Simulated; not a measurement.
# KNaICl: a vibration from a frozen displacement

Theory: DFT PBEsol, scalar-relativistic, plane waves, PAW. The runs took a 420 eV cutoff, a Γ-centred 6×6×4 mesh and Gaussian smearing (0.05 eV). Spin–orbit coupling is left out, which matters for the heavy elements here. No spin polarisation. Energies are free energies at this smearing, counted from the undisturbed cell; pressure is positive in compression.

The undisturbed cell (relaxed at this level; it needn't be the usual structure):

```
K Na I Cl
1.0
     4.42597    0.00000    0.00000
     0.00000    4.42597    0.00000
     0.00000    0.00000    6.68441
K Na I Cl
1 1 1 1
Direct
  0.50000 0.50000 0.50000
  0.00000 0.00000 0.00000
  0.50000 0.50000 0.00000
  0.00000 0.00000 0.50000
```

Atom 1 (K) is moved by x along the Cartesian unit vector (-1.000, 0.000, 0.000); the cell and all other atoms stay fixed. The cell's volume is 130.94 Å³; the moved atoms weigh 39.098 u together and the others 185.344 u. Some rows repeat others by symmetry and weren't run.

```csv
x (Å),ΔE (meV/cell),total force on the moved atoms along the move (eV/Å),pressure (GPa)
-0.2000,24.00,0.2450,0.1330
-0.1800,19.37,0.2188,0.1074
-0.1600,15.25,0.1932,0.0844
-0.1400,11.64,0.1680,0.0642
-0.1200,8.53,0.1432,0.0467
-0.1000,5.91,0.1188,0.0319
-0.0800,3.77,0.0947,0.0198
-0.0600,2.12,0.0708,0.0104
-0.0400,0.94,0.0471,0.0036
0.0000,0.00,0.0000,-0.0017
0.0400,0.94,-0.0471,0.0036
0.0600,2.12,-0.0708,0.0104
0.0800,3.77,-0.0947,0.0198
0.1000,5.91,-0.1188,0.0319
0.1200,8.53,-0.1432,0.0467
0.1400,11.64,-0.1680,0.0642
0.1600,15.25,-0.1932,0.0844
0.1800,19.37,-0.2188,0.1074
0.2000,24.00,-0.2450,0.1330
```

Task: What frequency belongs to this motion?

Result: The force constant is k = −dF/dx = 1.177 eV/Å², from the parabola through x = -0.0400, 0 and 0.0400. In every cell the moved atoms swing against the rest, so the mass is μ = m₁m₂/(m₁ + m₂) = 32.287 u, and ν̃ = 521.5 cm⁻¹ × √(|k|/μ) = 100 cm⁻¹. The pattern needn't be a normal mode: ν̃² is then a weighted mean of the squared nonzero frequencies at the zone centre of this cell, taken without macroscopic field, so it lies between the lowest and the highest of them.

Task: How far does the harmonic law reach?

Result: At x = -0.200 Å, kx²/2 = 23.55 meV against the computed 24.00 meV (+1.9 %): the well is still close to harmonic there.

Task: The pressure changes with x². What does that say about the frequency under compression?

Result: With E = k(V)x²/2, k ∝ V^(−2γ) and x scaling with the cell as V^(1/3), P − P0 = −∂E/∂V = (2γ − 2/3) ΔE/V. At x = 0.0600 Å, V(P − P0) = 130.94 × 0.01212 / 160.2 eV = 9.90 meV and ΔE = 2.12 meV, so γ = 1/3 + V(P − P0)/(2ΔE) = 2.67. This is the Grüneisen parameter of the motion under uniform scaling of the cell: shrinking the cell evenly by 1 % in volume raises the frequency by about 2.67 %.

Cost: 10 runs of about 2.2 core-minutes in all, on Arm Neoverse V1 (shared hosts).